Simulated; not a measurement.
Input:

Input:
```yaml
crystal:
  lattice:
    - [0.0, 2.9975469608, 2.9975469608]
    - [2.9975469608, 0.0, 2.9975469608]
    - [2.9975469608, 2.9975469608, 0.0]
  atoms:
    - { symbol: Se, position: [0.75, 0.75, 0.75] }
    - { symbol: Mg, position: [0.0, 0.0, 0.0] }
kpoints:
  mp_grid: { grid: [7, 7, 7] }
  band_path:
    path:
      - [[0.0, 0.0, 0.0], [0.5, 0.0, 0.5], [0.625, 0.25, 0.625]]  # Γ-X-U
      - [[0.375, 0.375, 0.75], [0.0, 0.0, 0.0], [0.5, 0.5, 0.5], [0.5, 0.25, 0.75], [0.5, 0.0, 0.5]]  # K-Γ-L-W-X
      - [VBM, CBM]
    npoints: 12
basis: { xc_grid: 2 }
hamiltonian:
  xc: pbe
  pseudopotentials: { kind: paw }
magnetization: { noncollinear: true, spin_orbit: true }
scf:
  n_extra_bands: 12
  convergence: { dr2_threshold: 0.0000000001 }
  occupations: { method: gaussian, width: 0.01 }
checkpoint: { write: soc.run }
output: { eigenvalues: true }
```

Output (shortened):

```
Pseudopotential: Se, paw_fr, valence charge 16
Pseudopotential: Mg, paw_fr, valence charge 10
Functional definition: PBE
non-collinear run that drives no moment, with spin-orbit …
Crystal: 2 atoms, lattice volume = 53.868 Å³
Basis set: ecut = 420 eV, 1067 PW (Γ), exchange–correlation on 60×60×60 points (8 copies of the dense FFT grid, shifted against one another)
Bands: 38, of which v1, the nominal top of the filled ones, is band 26 counted from 1 (25 counted from 0)
Symmetry: 24 space group operations + 24 with time reversal
k-points: 20 of 343 (time reversal used)
Projection manifold: j_resolved (fully-relativistic pseudo-atomic orbitals)
SCF iter   1: F=—  HF=-7395.822217 eV  |F-HF|=—  |Δ(HF+E_count)|=         —  Δρ=4.37e-2  dr2=7.29e-1  dr2_m=0.00e0 (ungated)  ethr=3.10e-3  |M|=0.00e0 ∫|m|=0.00e0 μB  |m|>n=0.0e0 m-floor=0.0e0 τ_xc=0.0e0  β_m=0.30  ⟨swp⟩=7.6  Hψ=4958  notcnv=0  defer=27
preconditioner: auto → none
SCF iter   2: F=—  HF=-7395.643192 eV  |F-HF|=—  |Δ(HF+E_count)|=   1.79e-1  Δρ=2.71e-2  dr2=2.73e-1  dr2_m=0.00e0 (ungated)  ethr=2.80e-3  |M|=0.00e0 ∫|m|=0.00e0 μB  |m|>n=0.0e0 m-floor=0.0e0 τ_xc=0.0e0  β_m=0.51  ⟨swp⟩=2.0  Hψ=1046  notcnv=0  defer=114
SCF iter   3: F=—  HF=-7395.592973 eV  |F-HF|=—  |Δ(HF+E_count)|=   5.02e-2  Δρ=4.39e-3  dr2=7.11e-3  dr2_m=0.00e0 (ungated)  ethr=1.05e-3  |M|=0.00e0 ∫|m|=0.00e0 μB  |m|>n=0.0e0 m-floor=0.0e0 τ_xc=0.0e0  β_m=0.57  ⟨swp⟩=3.0  Hψ=1132  notcnv=0  defer=114
SCF iter   4: F=—  HF=-7395.595611 eV  |F-HF|=—  |Δ(HF+E_count)|=   2.64e-3  Δρ=8.67e-4  dr2=4.30e-4  dr2_m=0.00e0 (ungated)  ethr=2.74e-5  |M|=0.00e0 ∫|m|=0.00e0 μB  |m|>n=0.0e0 m-floor=0.0e0 τ_xc=0.0e0  β_m=0.61  ⟨swp⟩=2.1  Hψ=1298  notcnv=0  defer=114
SCF iter   5: F=—  HF=-7395.595905 eV  |F-HF|=—  |Δ(HF+E_count)|=   2.94e-4  Δρ=1.78e-4  dr2=1.09e-5  dr2_m=0.00e0 (ungated)  ethr=1.65e-6  |M|=0.00e0 ∫|m|=0.00e0 μB  |m|>n=0.0e0 m-floor=0.0e0 τ_xc=0.0e0  β_m=0.77  ⟨swp⟩=2.0  Hψ=1292  notcnv=0  defer=114
SCF iter   6: F=—  HF=-7395.595918 eV  |F-HF|=—  |Δ(HF+E_count)|=   1.32e-5  Δρ=2.63e-5  dr2=1.60e-7  dr2_m=0.00e0 (ungated)  ethr=4.20e-8  |M|=0.00e0 ∫|m|=0.00e0 μB  |m|>n=0.0e0 m-floor=0.0e0 τ_xc=0.0e0  β_m=0.76  ⟨swp⟩=2.0  Hψ=806  notcnv=0  defer=114
SCF iter   7: F=—  HF=-7395.595919 eV  |F-HF|=—  |Δ(HF+E_count)|=   5.51e-7  Δρ=3.89e-6  dr2=6.63e-9  dr2_m=0.00e0 (ungated)  ethr=6.16e-10  |M|=0.00e0 ∫|m|=0.00e0 μB  |m|>n=0.0e0 m-floor=0.0e0 τ_xc=0.0e0  β_m=0.78  ⟨swp⟩=2.0  Hψ=1136  notcnv=0  defer=114
SCF iter   8: F=—  HF=-7395.595919 eV  |F-HF|=—  |Δ(HF+E_count)|=   1.42e-8  Δρ=9.39e-7  dr2=3.03e-10  dr2_m=0.00e0 (ungated)  ethr=2.55e-11  |M|=0.00e0 ∫|m|=0.00e0 μB  |m|>n=0.0e0 m-floor=0.0e0 τ_xc=0.0e0  β_m=0.81  ⟨swp⟩=2.0  Hψ=1132  notcnv=0  defer=114
SCF iter   9: F=-7395.595919 eV  HF=-7395.595919 eV  |F-HF|=9.09e-12  |Δ(HF+E_count)|=  7.74e-10  Δρ=1.48e-7  dr2=8.47e-12  dr2_m=0.00e0 (ungated)  ethr=1.00e-12  |M|=0.00e0 ∫|m|=0.00e0 μB  |m|>n=0.0e0 m-floor=0.0e0 τ_xc=0.0e0  ⟨swp⟩=8.9  Hψ=2894  notcnv=0
SCF 1 converged in 9 iterations: F = -7395.595919 eV  dr2 = 8.47e-12
NSCF: frozen V_eff on 16 k-points
NSCF: frozen V_eff on 16 k-points
NSCF: frozen V_eff on 13 k-points
NSCF: frozen V_eff on 2 k-points
NSCF: frozen V_eff on 2 k-points
NSCF: frozen V_eff on 2 k-points
NSCF: frozen V_eff on 2 k-points
NSCF: frozen V_eff on 2 k-points
NSCF: frozen V_eff on 87 k-points
SCF converged after 9 iterations
Magnetization: |M| = 0.0000 μB,  M = (+0.0000, +0.0000, +0.0000) μB
Absolute magnetization: 0.0000 μB (∫|m|)
  site 0: m = (+0.0000, +0.0000, +0.0000) μB, |m| = 0.0000 μB  (R = 1.07 Å)
  site 1: m = (+0.0000, +0.0000, +0.0000) μB, |m| = 0.0000 μB  (R = 1.07 Å)
Free energy (F): -7395.595919 eV
Harris-Foulkes:  -7395.595919 eV  (|F-HF|=9.09e-12)
Internal energy: -7395.595919 eV  (E = F + TS)
E sigma→0 (E₀):  -7395.595919 eV
Fermi energy:    5.275816 eV
--- Per-component energies (eV) ---
  E_band       = -778.870290
  E_kinetic    = 195.355802
  E_local      = -4439.599460  (includes V_loc(G=0)·N_el)
  E_nonlocal   = -500.962550
  E_hartree    = 1955.663389
  E_xc         = -133.860814
  E_vxc        = -136.435474  (∫ρ·V_xc dr)
  E_paw        = -2203.796196  (= ΣΔE_a)
  E_vpaw       = 191.445230  (= ΣTr[D̂ρ^β])
  E_aug_tail   = -0.000580  (compensation charges beyond the density's cutoff)
  E_ewald      = -2268.395509
  E_smearing   =  0.000000  (= −TS)
  E_closure    = 0.000000  (closes the sum)
  Σ components = -7395.595919   (vs F -7395.595919, Δ=0.00e0)
  [band-id]    e_kinetic+e_local+e_nonlocal+2·e_hartree+e_vxc+e_vpaw+e_augmentation_tail = -778.870255   (vs E_band -778.870290, Δ=3.52e-5)
--- Band table (eV; the first three rows and the last of 20) ---
  k-point 0: bands = ["-70.4908", "-70.4908", "-42.0929", "-42.0929", "-42.0929", "-42.0929", "-41.2013", "-41.2013", "-41.1988", "-41.1988", "-41.1988", "-41.1988", "-37.4372", "-37.4372", "-37.1492", "-37.1492", "-37.1492", "-37.1492", "-7.5848", "-7.5848", …
  k-point 1: bands = ["-70.4908", "-70.4908", "-42.0929", "-42.0929", "-42.0929", "-42.0929", "-41.2012", "-41.2012", "-41.1988", "-41.1988", "-41.1988", "-41.1987", "-37.4373", "-37.4373", "-37.1494", "-37.1494", "-37.1493", "-37.1493", "-7.4952", "-7.4952", …
  k-point 2: bands = ["-70.4908", "-70.4908", "-42.0929", "-42.0929", "-42.0928", "-42.0928", "-41.2011", "-41.2011", "-41.1988", "-41.1988", "-41.1987", "-41.1987", "-37.4376", "-37.4376", "-37.1499", "-37.1499", "-37.1494", "-37.1494", "-7.2789", "-7.2789", …
  k-point 19: bands = ["-70.4907", "-70.4907", "-42.0928", "-42.0928", "-42.0928", "-42.0927", "-41.2010", "-41.2009", "-41.1987", "-41.1987", "-41.1986", "-41.1986", "-37.4383", "-37.4379", "-37.1505", "-37.1501", "-37.1500", "-37.1498", "-6.8946", …
```

Cost: roughly 30 core-seconds on shared cores.

Space group F-43m (zinc blende). The cell is a constructed one: a structure type filled with these elements; the Crystallography Open Database copy checked does not list it. COD files the formula under space group No. 225, so this cell is another polymorph or a model. Its standing as an ambient phase is unchecked. Symmetry was held in the PBE relaxation; phonons on a q-mesh show no instability.

Potentials: the later of the program's two PAW sets.

The program is a plane-wave DFT code.
